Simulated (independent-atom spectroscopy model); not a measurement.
# Angle-resolved photoemission from 1 nm HfO₂ on SrTiO₃

Calculated: angle-resolved photoelectron peak ratio of a uniform film on a substrate, with effective attenuation lengths from TPP-2M inelastic mean free paths (nominal band gaps) corrected for elastic scattering by the single-scattering albedo, Dirac-Hartree-Slater cross sections, magic-angle geometry in the dipole approximation. Angles are from the surface normal. Film HfO₂ (9.23 g/cm³) on SrTiO₃ (5.12 g/cm³), photon energy 1486.7 eV, peaks Hf 4d5/2 (film) and Ti 2p3/2 (substrate).

Attenuation lengths: 1.69 nm for the film peak in the film, 1.43 nm for the substrate peak in the film and 1.69 nm in the substrate.

The ratio is R = R∞·[1 − exp(−d/(L_f cos θ))]/exp(−d/(L_s cos θ)), with L_f and L_s the first two lengths and R∞ = 2.728 the ratio of the bulk signals, which holds the third.

```
emission angle (°)  film/substrate ratio
                 0                  2.45
                10                  2.51
                20                  2.68
                30                  3.03
                40                  3.66
                45                  4.16
                50                  4.88
                55                  5.95
```
